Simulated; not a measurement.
# Si₂Ni: computed property card

Si₂Ni:
```cif
data_Ni4Si8
_chemical_formula_sum 'Si8 Ni4'
_space_group_name_H-M_alt 'Fm-3m'
_space_group_IT_number 225
_space_group_name_Hall '-F 4 2 3'
_cell_length_a 5.38708
_cell_length_b 5.38708
_cell_length_c 5.38708
_cell_angle_alpha 90.000
_cell_angle_beta 90.000
_cell_angle_gamma 90.000
loop_
_atom_site_label
_atom_site_type_symbol
_atom_site_symmetry_multiplicity
_atom_site_Wyckoff_symbol
_atom_site_fract_x
_atom_site_fract_y
_atom_site_fract_z
_atom_site_occupancy
Si1 Si 8 c 0.25000 0.25000 0.25000 1
Ni1 Ni 4 a 0.00000 0.00000 0.00000 1
```
(The calculation used a cell of 3 atoms; values per cell refer to that cell.)

Space group Fm-3m (No. 225), fluorite or antifluorite type; conventional cell a = b = c = 5.387 Å, α = β = γ = 90.00°.

Method: r²SCAN in a plane-wave PAW code. Geometry: relaxed at this level of theory. Other levels are named where they apply.

**Cell and energy**

```yaml
volume_per_atom: 13.03 Å³
density: 4.88 g/cm³
Formation energy from the elements (no fitted shifts): -346 meV/atom
```

**Electronic structure**

```yaml
electronic_character: metallic (no gap)
Density of states at the Fermi level: 0.27 states/eV per atom (mean over ±0.08 eV)
```

**Mechanics**

```yaml
Bulk modulus (Birch–Murnaghan fit): 162 GPa
Pressure derivative B′: 4.9
Elastic constants (relaxed ions, GPa): C11 = 203, C12 = 141, C44 = 91.7
mechanical_stability: stable (all eigenvalues of C positive)
hill_bulk_and_shear_moduli: 162 and 59.1 GPa
Young's modulus: 158 GPa
Poisson's ratio: 0.34
debye_temperature_from_the_elastic_constants: 494 K
```

**Phonons**

```yaml
highest_zone_centre_frequency: 331 cm⁻¹
zone_centre_stability: no imaginary mode at Γ
```

**Charges**

```yaml
bader_charges: Si +0.48, Ni -0.96 e
```

Symmetry was held in the r²SCAN relaxation. No spin polarisation was allowed. As this level gives no gap, shear constants depend on the k-mesh and smearing (Fermi–Dirac, 0.1 eV here). As this level gives no gap, phonon frequencies hold no LO–TO term and depend on the k-mesh and smearing (Fermi–Dirac, 0.1 eV here). The references are the lowest solids computed at this level, not always the standard phases.

Potentials: the earlier of the program's two PAW sets. The files were generated under PBE; for other functionals the program regenerates the frozen cores, and for LDA and PBEsol the local potential too.
